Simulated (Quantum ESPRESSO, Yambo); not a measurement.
**Levels of theory for the gap of GaS monolayer**

A free-standing GaS monolayer (symmetry P-6m2, slab cell 18.2 Å high): one geometry, one set of PBE (stringent potentials; pw.x of Quantum ESPRESSO, ONCV potentials, no spin-orbit coupling) orbitals, self-energies from Yambo (6×6×1 Γ-centred k mesh, bands 9 to 196 and a 8 Ry block in the screening, 196 bands in G with the Bruneval-Gonze terminator, plasmon pole fitted at 27.2 eV, slab-truncated Coulomb interaction, stochastic integration of W near q = 0).

The layer was cut from Materials Project entry mp-2507 and relaxed with PBEsol in a cell 18.2 Å high, with the Coulomb interaction truncated along z.

| level | gap (0, 0.167) → M (eV) | direct gap at Γ (eV) | rough Yambo cost |
|---|---|---|---|
| PBE (Quantum ESPRESSO) | 2.55 | 2.83 | – |
| exchange only (Hartree-Fock self-energy on PBE orbitals) | 8.70 | 9.50 | about 1/30 (8 states) |
| G0W0@PBE, plasmon pole | 4.03 | 4.60 | 1 (8 states) |

Bare exchange has no screening and gives the widest gap.

Costs are rough ratios of core time on shared machines.

Nearest settings tried, and what they do to the gap: 111 bands in G: +5 meV; 111 bands in W, 111 bands in G: +13 meV; 5 Ry block (283 vectors against 481): -42 meV. Not varied: mesh, cell height. So the settings aren't converged at that level.

Spin-orbit splittings are left out.
